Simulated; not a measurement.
Cs₂KMnF₆:
```
CELL_PARAMETERS angstrom
     -3.14359     3.14359     4.66659
      3.14359    -3.14359     4.66659
      3.14359     3.14359    -4.66659
ATOMIC_POSITIONS crystal
  K  0.50000 0.50000 0.00000
  Cs 0.75000 0.25000 0.50000
  Cs 0.25000 0.75000 0.50000
  Mn 0.00000 0.00000 0.00000
  F  0.77431 0.77431 0.00000
  F  0.22569 0.22569 0.00000
  F  0.78971 0.78971 0.57943
  F  0.21029 0.21029 0.42057
  F  0.78971 0.21029 0.00000
  F  0.21029 0.78971 0.00000
```
The run started spin-polarised and ended ferromagnetic, with a total moment of 4.0 μB per cell.

Relaxed with r²SCAN. Special points in fractions of this cell's reciprocal vectors: Γ (0.000, 0.000, 0.000); X (0.000, 0.000, 0.500); P (0.250, 0.250, 0.250); N (0.000, 0.500, 0.000); M (0.500, 0.500, -0.500); S (0.363, 0.637, -0.363); S0 (-0.363, 0.363, 0.363); R (-0.227, 0.227, 0.500); G (0.500, 0.500, -0.227).

Question: List the band energies nearest the valence-band maximum at these points for the unnamed program at the r²SCAN level (PAW).

Answer: In eV from the valence-band maximum; about four levels below and three above (degenerate sets whole), none deeper than 8.9 eV; points with the same levels are listed once.

```csv
k,below,above
Γ ↑,-2.24 -1.82 -1.82 -0.09,1.27 4.75 5.73
X ↑,-2.24 -1.97 -1.84 -0.11,1.19 6.35 6.47
P ↑,-2.24 -1.90 -1.90 -0.02,1.19 6.67 6.67
N ↑,-2.27 -1.88 -1.83 0.00,1.35 6.48 6.78
M ↑,-2.40 -1.83 -1.83 -0.18,1.28 6.32 6.39
S ↑,-2.34 -1.86 -1.84 -0.13,1.32 6.49 6.70
R ↑,-2.30 -1.91 -1.84 -0.12,1.29 6.49 6.59
Γ ↓,-2.90 -2.90 -2.76 -2.76,2.78 2.96 2.96
X ↓,-3.16 -3.10 -3.07 -2.92,2.86 2.94 3.02
P ↓,-3.22 -3.22 -2.99 -2.99,2.86 2.98 2.98
N ↓,-3.18 -3.00 -2.88 -2.79,2.82 2.99 2.99
M ↓,-2.87 -2.87 -2.79 -2.79,2.74 3.02 3.02
S ↓,-2.99 -2.96 -2.85 -2.82,2.78 3.01 3.01
R ↓,-3.02 -3.01 -3.01 -2.89,2.81 2.98 3.02
```

Space group I4/mmm. The first step of the workflow began from a Materials Project structure, measured or hypothetical; the Crystallography Open Database copy checked does not list it. COD files the formula under space group No. 225, so this cell is another polymorph or a model. Its standing as an ambient phase is unchecked. The r²SCAN relaxation kept the symmetry of its start; its stability against distortions is not shown here. Magnetic state: ferromagnetic, the only order run, not a proven ground state. The cell computed holds one magnetic atom, so no antiferromagnetic order was within reach. Other orbital occupations within this spin state were not tried. No Hubbard U is applied. Spin–orbit coupling is left out wherever it is not named.

Potentials: the later of the program's two PAW sets.
